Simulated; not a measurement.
BeTe:
```
BeTe
1.0
    3.98522     0.00000     0.00000
   -1.99261     3.45130     0.00000
    0.00000     0.00000     6.58349
Be Te
2 2
Direct
  0.66667   0.33333   0.50079
  0.33333   0.66667   0.00079
  0.66667   0.33333   0.87421
  0.33333   0.66667   0.37421
```

Relaxed with r²SCAN.

Give charges and volumes of the independent atoms from Bader basins, r²SCAN in a plane-wave PAW code.



```tsv
atom	Bader charge (e)	Bader volume (Å³)
Be1	+1.55	3.0
Te3	-1.55	42.2
```

Space group P6_3mc (wurtzite). The workflow started from a Materials Project entry (that database holds measured and hypothetical structures alike); the Crystallography Open Database copy checked does not list it. COD files the formula under space group No. 216, so this cell is another polymorph or a model. Whether it is the stable phase at ambient conditions was not checked. The r²SCAN relaxation kept the symmetry of its start; its stability against distortions is not shown here. Spin–orbit coupling is left out wherever it is not named.

Potentials: the later of the program's two PAW sets.
